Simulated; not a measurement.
SnPd₃ (Cu3Au type, space group No. 221) at seven volumes, PBE in a plane-wave PAW code, scaled uniformly. One row is withheld.

```csv
V (Å³/atom),P (GPa)
14.994,18.20
15.488,10.93
15.982,4.94
16.477,0.00
16.971,-4.07
17.465,?
17.960,-10.16
```

Problem. Fit the shown pressures and predict the withheld one.

Solution. P = (3/2)B₀(x^(7/2) − x^(5/2))[1 + (3/4)(B′ − 4)(x − 1)] with x = (V₀/V)^(2/3). Least squares on the six rows gives V₀ = 16.477 Å³/atom, B₀ = 149 GPa, B′ = 5.47. At V = 17.465, x = 0.9619 and P = -7.40 GPa. The run itself gave -7.41 GPa.

Space group Pm-3m (Cu3Au type). The workflow started from an entry of the Crystallography Open Database (COD), which files this formula under 2 space groups. Whether it is the stable phase at ambient conditions was not checked. The cell was relaxed with PBE under the symmetry of its start; its stability against distortions is not shown here. The run is not spin-polarised. Spin–orbit coupling is left out wherever it is not named.

Potentials: the later of the program's two PAW sets.
